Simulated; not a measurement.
Polymorphs of Zr, each relaxed with the unnamed program at the PBE+D3(BJ) level (PAW):

A: P6/mmm
a = b = 4.9715 Å, c = 3.1083 Å, α = β = 90.00°, γ = 120.00°

```csv
atom,site,symmetry,x,y,z
Zr,1b,6/mmm,0.0000,0.0000,0.5000
Zr,2c,-6m2,0.3333,0.6667,0.0000
```

B: hcp (Mg type) (P6_3/mmc)
a = b = 3.1830 Å, c = 5.1156 Å, α = β = 90.00°, γ = 120.00°

| atom | site | symmetry | x | y | z |
|---|---|---|---|---|---|
| Zr | 2d | -6m2 | 0.6667 | 0.3333 | 0.2500 |

Task: Rank these by energy per atom at 0 K (lowest first), as PBE+D3(BJ) gives it.

Result: A (+0 meV/atom), B (+7 meV/atom)

Not the usual ambient phase: A. All cells were relaxed under the symmetry of their starts (and spin orders); stability against distortions was not tested throughout. Rows with no word on spin ran without spin polarisation. Scalar-relativistic: spin–orbit coupling is off unless named, which matters more the heavier the elements.

Energies hold the estimated change up to a 700 eV cutoff; steps of a few meV lie near the error of the meshes.

Potentials: the later of the program's two PAW sets.
